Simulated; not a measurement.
Property card for Nb2O5

Nb2O5:
```yaml
crystal:
  lattice:
    - [6.39280, 2.44336, 0.00000]
    - [-6.39280, 2.44336, 0.00000]
    - [-1.37768, 0.00000, 5.37896]
  atoms:
    - { symbol: Nb, position: [0.10079, 0.38205, 0.24566] }
    - { symbol: Nb, position: [0.89921, 0.61795, 0.75434] }
    - { symbol: Nb, position: [0.38205, 0.10079, 0.25434] }
    - { symbol: Nb, position: [0.61795, 0.89921, 0.74566] }
    - { symbol: O, position: [0.13524, 0.72397, 0.12798] }
    - { symbol: O, position: [0.86476, 0.27603, 0.87202] }
    - { symbol: O, position: [0.72397, 0.13524, 0.37202] }
    - { symbol: O, position: [0.27603, 0.86476, 0.62798] }
    - { symbol: O, position: [0.89421, 0.89421, 0.75000] }
    - { symbol: O, position: [0.10579, 0.10579, 0.25000] }
    - { symbol: O, position: [0.55862, 0.33725, 0.97653] }
    - { symbol: O, position: [0.44138, 0.66275, 0.02347] }
    - { symbol: O, position: [0.33725, 0.55862, 0.52347] }
    - { symbol: O, position: [0.66275, 0.44138, 0.47653] }
```

Space group C2/c (No. 15); conventional cell a = 12.786 Å, b = 4.887 Å, c = 5.553 Å, α = 90.00°, β = 104.37°, γ = 90.00°.

Method: the unnamed program at the PBEsol level (PAW). Structure relaxed to zero pressure with the same functional. Other levels are named where they apply.

### Cell and energy

| Quantity | Result |
|---|---|
| Volume per atom | 12.00 Å³ |
| Density | 5.25 g/cm³ |
| Formation energy from the elements (no fitted shifts) | -2.65 eV/atom |

### Electronic structure

| Property | Result |
|---|---|
| Band gap | 2.60 eV (indirect) |
| Valence-band maximum | off the standard path, at k = (-0.104, 0.104, 0.052) in fractions of the reciprocal vectors |
| Conduction-band minimum | off the standard path, at k = (0.375, -0.375, -0.359) in fractions of the reciprocal vectors |
| Smallest direct gap on the standard path | 2.77 eV |
| Electron effective mass | 0.58, 2.3, 3.0 mₑ (principal values) |
| Electron effective mass with spin–orbit coupling | 0.58, 2.3, 3.1 mₑ (principal values) |
| Hole effective mass | 1.9, 4.6, 5.1 mₑ (principal values) |
| Hole effective mass with spin–orbit coupling | 1.9, 4.6, 5.1 mₑ (principal values) |
| HSE06 gap on the PBEsol cell | 4.04 eV |
| Gap with spin–orbit coupling | 2.60 eV |

### Mechanics

| Quantity | Result |
|---|---|
| Bulk modulus (Birch–Murnaghan fit) | 105 GPa |
| Pressure derivative B′ | 2.3 |
| Elastic constants (relaxed ions, GPa) | C11 = 283, C22 = 194, C33 = 167, C12 = 92.8, C13 = 79.7, C23 = 75.0, C44 = 85.4, C55 = 47.9, C66 = 51.6, C15 = -25.9, C25 = -22.1, C35 = -30.7, C46 = -11.7 |
| Mechanical stability | stable (all eigenvalues of C positive) |
| Hill bulk and shear moduli | 116 and 59.8 GPa |
| Young's modulus | 153 GPa |
| Poisson's ratio | 0.28 |
| Debye temperature from the elastic constants | 489 K |

### Dielectric response

| Item | Result |
|---|---|
| Electronic dielectric constant ε∞ (DFPT) | 6.75 (xx), 6.13 (yy), 5.94 (zz) |
| Static dielectric constant ε0 (ions relaxed, cell fixed) | 50.2 (xx), 31.9 (yy), 26.3 (zz) |
| Born charges (a third of the trace) | Nb +7.21, O -3.08 to -2.61 e |

### Phonons

| Quantity | Result |
|---|---|
| Highest zone-centre frequency (without LO–TO term) | 921 cm⁻¹ |
| Zone-centre stability | no imaginary mode at Γ |
| Dynamical stability on the path | stable (no imaginary branch) |
| Zero-point energy | 70.0 meV/atom |
| Vibrational entropy at 300 K | 18.3 J/(K·mol of atoms) |

The first step of the workflow began from a Materials Project structure, measured or hypothetical; the Crystallography Open Database files this formula in space group No. 15, but the cells were not matched. Its standing as an ambient phase is unchecked. The cell was relaxed with PBEsol under the symmetry of its start. The run is not spin-polarised. The references are the lowest solids computed at this level, not always the standard phases (solids in place of the gases). Scalar-relativistic: spin–orbit coupling is off unless named, which matters more the heavier the elements.

Potentials: the earlier of the program's two PAW sets. The files were generated under PBE; for other functionals the program regenerates the frozen cores, and for LDA and PBEsol the local potential too.
